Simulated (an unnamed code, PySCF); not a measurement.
AgCl (SMILES [Cl][Ag]): properties at several levels of theory

**Molecular properties.** Dipole moment: 5.60 D (B3LYP/def2-TZVPD, PySCF) [1]. Dipole moment: 6.30 D (M06-2X/def2-TZVPD, PySCF) [1]. Dipole moment: 5.16 D (PBE/def2-TZVPD, PySCF) [1]. Dipole moment: 5.80 D (PBE0/def2-TZVPD, PySCF) [2]. Highest occupied level: -8.78 eV (M06-2X/def2-TZVPD, PySCF) [1]. Highest occupied level: -6.39 eV (PBE/def2-TZVPD, PySCF) [1]. Highest occupied level: -7.57 eV (PBE0/def2-TZVPD, PySCF) [2]. Highest occupied level: -9.92 eV (ωB97X/def2-TZVPD, PySCF) [2]. Mean static polarisability: 42.8 bohr³ (B3LYP/def2-TZVPD, PySCF) [1]. Mean static polarisability: 39.1 bohr³ (M06-2X/def2-TZVPD, PySCF) [1]. Mean static polarisability: 44.7 bohr³ (PBE/def2-TZVPD, PySCF) [2]. Mean static polarisability: 45.0 bohr³ (PBE/def2-TZVPD, PySCF) [1]. Mean static polarisability: 41.0 bohr³ (PBE0/def2-TZVPD, PySCF) [2]. Mean static polarisability: 39.3 bohr³ (ωB97X/def2-TZVPD, PySCF) [2]. Orbital gap: 3.72 eV (B3LYP/def2-TZVPD, PySCF) [1]. Orbital gap: 6.20 eV (M06-2X/def2-TZVPD, PySCF) [1]. Orbital gap: 2.22 eV (PBE/def2-TZVPD, PySCF) [1]. Orbital gap: 4.34 eV (PBE0/def2-TZVPD, PySCF) [2]. Orbital gap: 8.66 eV (ωB97X/def2-TZVPD, PySCF) [2]. Atomisation energy: 74.2 kcal/mol (CCSD(T)/CBS(def2-TZVPP,def2-QZVPP) + [CCSDT(Q) - CCSD(T)]/def2-TZVPP + [CCSDTQ - CCSDT(Q)]/def2-SVP, the unnamed code) [3]. Atomisation energy De: 309.3 kJ/mol (CCSD(T)/CBS(def2-TZVPPD,def2-QZVPPD), the unnamed code) [4]. Vertical ionisation energy (to the doublet): 10.12 eV (CCSD(T)/CBS(def2-TZVPPD,def2-QZVPPD), the unnamed code) [4].

[1] gas phase, geometry B3LYP-D3(BJ)/def2-TZVPD. [2] gas phase, geometry PBE0-D3(BJ)/def2-TZVPD. [3] electronic, to ground-state atoms. No spin-orbit coupling. [4] geometry B3LYP-D3(BJ)/def2-TZVP (unnamed code). Frozen core, no spin-orbit coupling.

Each value carries the errors of the level beside it; levels differ from row to row.
